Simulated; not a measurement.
B$_{2}$O$_{3}$ in space group P3_121 (No. 152; B on 6c, O on 6c, O on 3a), plane-wave PAW PBEsol. The conduction-band minimum lies on the Γ–A line, 94 % of the way from Γ, with 2 equivalent valleys. Second derivatives d²E/dk² of the lowest band at one valley (eV·Å²), along Cartesian directions:

```
direction  d²E/dk²
---------  -------
[100]        4.863
[010]        4.860
[001]        4.840
[110]        4.860
[101]        4.866
[011]        4.864
```

Task: Find the principal effective masses, the density-of-states mass and the conductivity mass.

Result: Off-diagonal terms follow from H_xy = H[110] − (H_xx + H_yy)/2, and m*/mₑ = 7.620 eV·Å² over each eigenvalue: 1.6, 1.6, 1.6. One valley's DOS mass (m₁m₂m₃)^(1/3) = 1.6, conductivity mass 3/(Σ 1/mᵢ) = 1.6 mₑ.

Task: What effective density of states Nc follows at 300 K for parabolic valleys?

Result: Nc = 2.509e19 × 2 × (1.6)^(3/2) ≈ 1.0e20 cm⁻³.

Task: With the computed static dielectric constant 5.48 (mean of the diagonal), estimate a hydrogenic donor's binding energy and radius.

Result: E = 13.606 eV × 1.6/5.48² ≈ 720 meV; a = 0.529 Å × ε/m* ≈ 1.8 Å. Semilocal masses tend to be too small where the gap is.

The workflow started from a Materials Project entry (that database holds measured and hypothetical structures alike); the Crystallography Open Database files this formula in space group No. 152, but the cells were not matched. Whether it is the stable phase at ambient conditions was not checked. The cell was relaxed with PBEsol under the symmetry of its start; phonons on a q-mesh show no instability.

Potentials: the earlier of the program's two PAW sets. The files were generated under PBE; for other functionals the program regenerates the frozen cores, and for LDA and PBEsol the local potential too.
